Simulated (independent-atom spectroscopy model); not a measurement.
# X-ray fluorescence of AsH₆NO₄

Material: AsH₆NO₄, density 2.263 g/cm³ (from a DFT-relaxed cell). Calculated with the Sherman equation for a thick sample under monochromatic light: primary fluorescence only, ideal detector. Only a fixed set of main lines is modelled (Kα, Kβ; from Sc Lℓ, Lη, Lα, Lβ1-4,6,15, Lγ1-3; from Gd Mα and Mβ, which are rough), and Siegbahn partners within 80 eV are merged at their weighted mean. Lines under 1 keV or 0.3 % are left out.

Conditions: 20.216 keV photons, incidence 90°, take-off 30° from the surface.

```
energy (keV)  assignment  relative intensity  depth (μm)
      10.532    As Kα1,2               100.0          74
      11.724    As Kβ1,3                17.5          89
      11.864      As Kβ2                0.66          90
```

The depth is the 1/e sampling depth of each line in this geometry.

No peak is listed for H, N, O: its lines are not excited, lie outside the range or fall under the cut.
